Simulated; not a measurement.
## Sc2P3H3O9: Electric field gradients

The cell is a Materials Project structure (computed, not necessarily an observed phase), taken as it stands.

Space group P6_3/m (No. 176); a = 8.4354, c = 7.8050 Å, γ = 120.00°.

```csv
site,Wyckoff,site symmetry,x,y,z
Sc,4f,3..,0.6667,0.3333,0.9545
H,6h,m..,0.0048,0.1743,0.2500
P,6h,m..,0.9569,0.3120,0.2500
O17,12i,1,0.1520,0.7124,0.9142
O21,6h,m..,0.4980,0.3588,0.7500
```

One atom of each set is listed.

All values are calculated (DFT, r2SCAN, plane waves and PAW, scalar-relativistic, 500 eV cutoff, Γ-centred 3×3×3 k-points, Fermi–Dirac smearing 0.02 eV), not measured.

C_Q = eQV_zz/h, which is 24.18 MHz for Q = 1 b and V_zz = 10²¹ V/m²; η = (V_xx − V_yy)/V_zz.

⁴⁵Sc: I = 7/2, Q = -220.0 mb; H-2: I = 1, Q = 2.858 mb; O-17: I = 5/2, Q = -25.58 mb. Q values from Pyykkö, Mol. Phys. 116, 1328 (2018).

```
site  atoms                                first shell  V_zz (10²¹ V/m²)     η  C_Q (MHz)
  Sc      4                         6 O at 2.03–2.22 Å             -0.32  0.00       1.68
   H      6                              1 P at 1.41 Å              1.67  0.00      0.115
   P      6          1 H at 1.41 Å, 3 O at 1.53–1.55 Å             -2.38  0.44          –
 O17     12  1 P at 1.53 Å, 1 Sc at 2.03 Å, angle 149°              8.77  0.11      -5.42
 O21      6              1 P at 1.55 Å, 2 Sc at 2.22 Å              9.07  0.30      -5.61
```

An axis of threefold or higher order runs through Sc, so V_zz lies along it and η is zero. At H V_zz points along its bond to P (within 1°). At P V_zz points along its shortest bond, to H (within 9°). At O17 V_zz points along the shorter of its two bonds, to P (within 4°).

P has no stable isotope with a ground-state quadrupole moment in the table, so no C_Q is given.

The largest force is 0.4 eV/Å, so the atoms aren't at the calculated equilibrium and relaxing them would move these values.

Timing: a run of the calculation behind this (34 atoms in its input) needed 87 s (wall time) on one thread of Intel Xeon Platinum 8488C (Sapphire Rapids). The command was `dft run input.yaml --threads 1 --pin off --max-ram 2560MiB --backend cpu --events-out ev --progress --plain --runs-dir out`. The host was shared, so the time is rough. The program was a development build.
